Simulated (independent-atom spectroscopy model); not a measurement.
## Angle-resolved photoemission from 2.7 nm In₂O₃ on InP

Calculated: angle-resolved photoelectron peak ratio of a uniform film on a substrate, with effective attenuation lengths from TPP-2M inelastic mean free paths (nominal band gaps) corrected for elastic scattering by the single-scattering albedo, Dirac-Hartree-Slater cross sections, magic-angle geometry in the dipole approximation. Angles are from the surface normal. Film In₂O₃ (6.95 g/cm³) on InP (4.81 g/cm³), photon energy 1486.7 eV, peaks O 1s (film) and P 2s (substrate).

Attenuation lengths: 1.43 nm for the film peak in the film, 1.85 nm for the substrate peak in the film and 2.38 nm in the substrate.

The ratio is R = R∞·[1 − exp(−d/(L_f cos θ))]/exp(−d/(L_s cos θ)), with L_f and L_s the first two lengths and R∞ = 3.360 the ratio of the bulk signals, which holds the third.

```
emission angle (°)  film/substrate ratio
                 0                  12.2
                10                  12.6
                20                  13.7
                30                  16.0
                40                  20.6
                45                  24.5
                50                  30.7
                55                  41.0
```
